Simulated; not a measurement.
## Run, GdO

Input file of the program:

```yaml
crystal:
  lattice:
    - [0.0, 2.495553, 2.495553]
    - [2.495553, 0.0, 2.495553]
    - [2.495553, 2.495553, 0.0]
  atoms:
    - { symbol: Gd, position: [0.0, 0.0, 0.0], spin: 6.95 }
    - { symbol: O, position: [0.5, 0.5, 0.5] }
kpoints:
  mp_grid: { grid: [4, 4, 4], shift: [0, 0, 0] }
magnetization:
  spin_polarized: true
scf:
  occupations: { method: gaussian, width: 0.1542 }
hamiltonian:
  pseudopotentials: { kind: paw }
  xc: hse06
basis:
  ecutwfc: 420
  fft_grid_basis: typed
output:
  forces: true
  stress: true
  eigenvalues: true
  bader: true
  populations: true
  elf: true
  write_potential: true
  volumetric_format: npy
  dos:
    e_range: [-12, 8]
    de: 0.05
    projected: { site_lists: { Gd: [Gd], O: [O] } }
```

Command:

```sh
dft run input.yaml --threads 2 --pin off --max-ram 5120MiB --backend cpu --events-out ev --progress --plain --runs-dir out
```

Gd1 up.

Parts of the output:

```
Magnetization: 7.0625 μB (15.5312 up, 8.4688 down)
Absolute magnetization: 7.1402 μB (∫|ρ↑−ρ↓|, with the PAW one-centre terms)
Spin contamination: 0.0088 ħ² per cell (⟨S²⟩ above its minimum at these occupations)
Per-site moments (μB) at R_I (Å): [(6.9514, 1.0294), (-0.0348, 1.0294)]
Free energy (F): -9904.9649 eV
Frozen-core exchange: fock
Harris-Foulkes:  -9904.9649 eV  (|F-HF|=8.95e-10)
Internal energy: -9904.9547 eV  (E = F + TS)
E sigma→0 (E₀):  -9904.9598 eV
Entropy (-TS):   -0.0102 eV (-5.112 meV/atom)
Fermi energy:    16.6480 eV
--- Per-component energies (eV) ---
  E_band       = 13.3391
  E_kinetic    = 578.4029
  E_local      = -1997.7790  (includes V_loc(G=0)·N_el)
  E_nonlocal   = 332.9929
  E_hartree    = 817.0195
  E_xc         = -246.3133
  E_vxc        = -276.9083  (∫ρ·V_xc dr)
  E_exx        = -77.5170  (= α·E_x^exact, valence–valence)
  E_paw        = -6591.6569  (= ΣΔE_a)
  E_vpaw       = -102.3756  (= ΣTr[D̂ρ^β])
  E_aug_tail   = 0.0024  (compensation charges beyond the density's cutoff)
  E_ewald      = -2720.5154
  E_core_change = 0.4092  (= ΣΔE_core)
  E_smearing   = -0.0102  (= −TS)
--- Stress (GPa, compression-positive) ---
       -8.8881       0.0000       0.0000
        0.0000      -8.8881       0.0000
        0.0000       0.0000      -8.8881
  P = ⅓ Tr σ = -8.8881 GPa (-88.881 kbar)
--- Löwdin populations: 2 sites ---
  site symbol       q [e]    m [muB]
     0     Gd     17.2957     7.0931
     1      O      6.6470    -0.0308
  spilling = 0.0024 (of n_electrons = 24.0000)
--- Bader charges: 2 sites ---
  site symbol  charge [e]  shift [e]    m [muB]
     0     Gd      1.5898     0.0006     7.0697
     1      O     -1.5898     0.0006    -0.0072
```

Origin: a known structure type with other elements, at an estimated volume, so it need not be a known compound. Caveats: the exchange threshold is loose for a stress; the SCF threshold is loose for a stress; hybrid functional on a coarse k mesh; wide smearing.

Cost: 13 s on 2 threads of Intel(R) Xeon(R) 6975P-C (Granite Rapids) (shared host), peak memory 0.64 GiB (start from the program's own first density).
